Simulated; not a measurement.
Total density of states per atom from LDA (plane waves, PAW), in 0.25 eV bins, energy from the Fermi level:

(E (eV), states/eV/atom): (-5.20, 0.00); (-4.95, 0.01); (-4.70, 0.03); (-4.45, 0.06); (-4.20, 13.7); (-3.95, 14.4); (-3.70, 0.12); (-3.45, 0.13); (-3.20, 0.16); (-2.95, 0.19); (-2.70, 0.24); (-2.45, 0.44); (-2.20, 0.60); (-1.95, 0.91); (-1.70, 1.02); (-1.45, 1.12); (-1.20, 1.21); (-0.95, 1.12); (-0.70, 1.17); (-0.45, 1.95); (-0.20, 3.69); (0.05, 9.15); (0.30, 14.6); (0.55, 2.67); (0.80, 1.20); (1.05, 1.29); (1.30, 1.67); (1.55, 1.35); (1.80, 1.36); (2.05, 1.53); (2.30, 1.80); (2.55, 1.36); (2.80, 1.10)

Question: Pick the material that matches.
(A) ZnSe, zinc blende
(B) TiS2, CdI2 type
(C) Al, fcc (Cu type)
(D) Tb, 9R (Sm type)

Answer: D, Tb, 9R (Sm type). Within 0.5 eV of the Fermi level: Tb 4f 86 %, Tb 5d 13 %. Projections are on Löwdin-orthogonalised atomic valence shells; empty p or d shells of many metals are not among them.

Space group R-3m (9R (Sm type)). The workflow started from a Materials Project entry (that database holds measured and hypothetical structures alike); the Crystallography Open Database copy checked does not list it. It is not the phase usual at ambient conditions (space group No. 194). The LDA relaxation kept the symmetry of its start; its stability against distortions is not shown here. Spin order of the final state: ferromagnetic, the only order run, not a proven ground state. Caveat: open 4f shells can settle in a state that is not the lowest. No Hubbard U is applied, and LDA then puts partly filled minority-spin 4f states at the Fermi level; in real Tb the filled and empty 4f levels lie well away from it. Scalar-relativistic: spin–orbit coupling is off unless named, which matters more the heavier the elements.

Potentials: the later of the program's two PAW sets.
